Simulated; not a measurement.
An input:

Input:
```yaml
crystal:
  lattice:
    - [3.6883698327, 0.0, 0.0]
    - [-1.8441849164, 3.1942219737, 0.0]
    - [0.0, 0.0, 47.0]
  periodic: [true, true, false]
  atoms:
    - { symbol: As, position: [0.3333333333, 0.6666666667, 0.3917645311] }
    - { symbol: Ge, position: [0.6666666667, 0.3333333333, 0.4168190097] }
    - { symbol: As, position: [0.6666666667, 0.3333333333, 0.4688112422] }
    - { symbol: Mo, position: [0.0, 0.0, 0.5] }
    - { symbol: As, position: [0.6666666667, 0.3333333333, 0.5311887578] }
    - { symbol: Ge, position: [0.6666666667, 0.3333333333, 0.5831809903] }
    - { symbol: As, position: [0.3333333333, 0.6666666667, 0.6082354689] }
kpoints:
  mp_grid: { grid: [12, 12, 1] }
basis: { xc_grid: 2 }
hamiltonian:
  xc: pbe
  pseudopotentials: { kind: paw }
scf:
  occupations: { method: gaussian, width: 0.01 }
relax:
  f_tol: 0.002
  max_steps: 80
  cell: { stress_2d_tol: 0.01 }
output:
  eigenvalues: true
```

### Question
How many symmetry operations and irreducible k-points will the run report?

### Answer
12 operations, 19 of 144 k-points.

### Question
With a cutoff of 420 eV, how many plane waves at Γ?

### Answer
10849.

It took about 4 core-minutes (a rough figure) on shared server cores.

Space group P-6m2 (MA2Z4 (prismatic core, outer Z over the empty site)-type). The layer was typed in or built on a layer type; whether it exists free-standing was not checked. Symmetry was held in the PBE relaxation; its stability against distortions is not shown here. No spin polarisation was allowed.

Potentials: the later of the program's two PAW sets.

The program is a plane-wave DFT code.
